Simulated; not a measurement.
SiH3N(CH3)2 on a (100) slab of Si (Fd-3m (No. 227)), 6 planes, outer planes Si (top) and Si (bottom), its top face paired into buckled dimers, its bottom face closed with F, 1 a cell of 58.8 Å², relaxed and still whole (its atoms last):

```
CELL_PARAMETERS angstrom
7.66719 0.00000 0.00000
0.00000 7.66719 0.00000
0.00000 0.00000 29.17730
ATOMIC_POSITIONS crystal
Si 0.40651 0.25000 0.32573
Si 0.40651 0.75000 0.32573
Si 0.09349 0.25000 0.32573
Si 0.09349 0.75000 0.32573
Si 0.50000 0.50000 0.37219
Si 0.50000 0.00000 0.37219
Si 0.00000 0.50000 0.37219
Si 0.00000 0.00000 0.37219
Si 0.74963 0.49966 0.41435
Si 0.75024 0.99939 0.41550
Si 0.25026 0.49967 0.42188
Si 0.25020 0.99968 0.42203
Si 0.75825 0.74746 0.46012
Si 0.75850 0.25152 0.45991
Si 0.24529 0.74903 0.46953
Si 0.24570 0.25022 0.46951
Si 0.98642 0.74038 0.51351
Si 0.98644 0.25795 0.51330
Si 0.51157 0.74713 0.51033
Si 0.51244 0.25351 0.51013
Si 0.92962 0.99926 0.55526
Si 0.93779 0.49879 0.56295
Si 0.64092 0.00025 0.53724
Si 0.64001 0.50040 0.54312
F 0.48497 0.24876 0.27434
F 0.48483 0.75057 0.27433
F 0.01592 0.24874 0.27423
F 0.01581 0.75090 0.27424
Si 0.41516 0.43472 0.63568
N 0.44380 0.22110 0.64908
C 0.60052 0.15908 0.67226
C 0.33252 0.08268 0.63142
H 0.47741 0.54933 0.67369
H 0.23614 0.46831 0.61761
H 0.54037 0.50565 0.59657
H 0.68591 0.08631 0.64856
H 0.67544 0.26926 0.68605
H 0.56485 0.07216 0.70088
H 0.40279 0.99871 0.60673
H 0.28684 0.99890 0.65972
H 0.21756 0.13598 0.61389
```

The calculation used DFT PBE+D3(BJ), scalar-relativistic, plane waves, PAW. Plane waves to 420 eV, a k mesh through Γ of 2×2×1 on the computed 41-atom cell and Gaussian smearing (0.05 eV); no spin polarisation. The cell repeats along c with a dipole correction in the vacuum.

It binds with 0.81 eV a molecule against the clean slab and the free molecule (no zero-point or thermal terms); its shortest contact is H–Si 1.74 Å. Take first-order desorption with no barrier to adsorption, no reaction on the face and an assumed prefactor of 10^13 s⁻¹.

Problem. How long does a molecule stay at 573 K?

Solution. τ = ν⁻¹·exp(E/k_BT) with k_BT = 0.0494 eV: E/k_BT = 16.4, so τ ≈ 1×10^-6 s. At about one hit a site a second (10⁻⁶ mbar) the coverage is near τ × 1 s⁻¹, so a layer needs roughly 8×10^-1 mbar.

Problem. Where does its peak lie in a desorption experiment heated at 1 K/s?

Solution. The peak obeys E/(k_B·T_p²) = (ν/β)·exp(−E/k_BT_p). Solving gives T_p ≈ 292 K (E/k_BT_p = 32.1). An error of 0.1 eV in E moves it by about 36 K, and larger molecules have larger prefactors, which lowers it.

Problem. Is this physisorption or chemisorption?

Solution. The tightest contact, H–Si 1.74 Å, is 1.22 times the sum of covalent radii, and deformation and lateral interaction add up to +0.16 eV; about 0.07 e cross the plane between them. It lies between the two: closer or more distorted than a van der Waals contact, longer than a covalent bond.

The molecule may also break up before it leaves, which wasn't tried.

An atom lies near a switch of its D3 coefficient C6 between reference coordination numbers, so the dispersion energy changes steeply there and can make or shift the minimum.

Wall-clock times, where recorded: PBE+D3(BJ) cell relaxation (2 atoms), 4.2 s on 2 threads; PBE+D3(BJ) single point (3 runs, 13 to 41 atoms), 9.7 to 38 s each on 4 threads; PBE+D3(BJ) relaxation (3 runs, 13 to 41 atoms), 38 s to 34 min each on 4 threads. They ran on various AMD EPYC and Arm Neoverse processors. Launch command of the longest: `dft run input.yaml --threads 4 --pin off --max-ram 10240MiB --backend cpu --events-out ev --progress --plain --runs-dir out`. Each time covers all that its run computed. The hosts were shared with other jobs. The program was a development build.
